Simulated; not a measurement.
As (bcc (W type), Im-3m) under volume change, DFT-PBEsol with PAW potentials, scaled uniformly.

```csv
V (Å³/atom),E − E(relaxed) (meV/atom),P (GPa)
16.573,[?],[?]
17.119,20.0,6.07
17.666,4.8,2.89
18.212,0.0,-0.01
18.758,4.5,-2.57
19.305,17.1,-4.74
19.851,[?],[?]
```

Problem. What belongs in the gaps?

Solution. 
- 19.851, E − E(relaxed) (meV/atom): 36.6
- 19.851, P (GPa): -6.62
- 16.573, E − E(relaxed) (meV/atom): 47.2
- 16.573, P (GPa): 10.05

Problem. What does a third-order Birch–Murnaghan fit give for V₀, B₀ and B′?

Solution. V₀ = 18.20 Å³/atom, B₀ = 89.8 GPa, B′ = 3.7.

A made-up cell: these elements were put on the sites of a structure type; neither database checked (COD, Materials Project) lists it. It is not the phase usual at ambient conditions (space group No. 166). The cell was relaxed with PBEsol under the symmetry of its start; whether a distortion lowers the energy is not shown. Spin–orbit coupling is left out wherever it is not named.

Potentials: the earlier of the program's two PAW sets. The files were generated under PBE; for other functionals the program regenerates the frozen cores, and for LDA and PBEsol the local potential too.
